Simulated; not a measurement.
In PBEsol in a plane-wave PAW code, VBiO4 in the tetragonal phase (I4_1/a; Bi on 4a, V on 4b, O on 16f) relaxes to a = 5.107 Å, c = 11.578 Å. V has 4 nearest neighbours from 1.72 Å (tetrahedral). Against the elements it lies at -1.97 eV/atom, with no fitted shifts.

It is gapped at this level: 2.09 eV (indirect). The screened hybrid HSE06 puts the gap at 3.22 eV. Electrons at the band edge weigh 0.54, 1.2, 5.5 mₑ (principal values). The hole mass is 0.59, 1.5, 3.9 mₑ (principal values). The magnetic state found is non-magnetic (starting moments vanished).

The bulk modulus is 1350 kbar. The relaxed-ion elastic constants in GPa are C11 = 209, C12 = 123, C13 = 101, C33 = 183, C44 = 46.5, C66 = 69.4, C16 = 20.6. The elastic constants imply a Debye temperature near 376 K. Perturbation theory gives ε∞ = 7.60 (xx = yy), 6.41 (zz). Born charges are Bi +5.82, V +5.04, O -2.71 e.

The measured cell (COD 9012062, doi:10.1016/0025-5408(72)90227-9; 566 K, pressure taken as ambient) has 12.94 Å³ per atom; the computed volume differs by -2.8 %, which includes thermal expansion and zero-point motion.

The cell was relaxed with PBEsol under the symmetry of its start. The workflow began spin-polarised and lost its moments. No Hubbard U is applied. The references are the lowest solids computed at this level, not always the standard phases (solids in place of the gases). Scalar-relativistic: spin–orbit coupling is off unless named, which matters more the heavier the elements.

Potentials: the later of the program's two PAW sets.
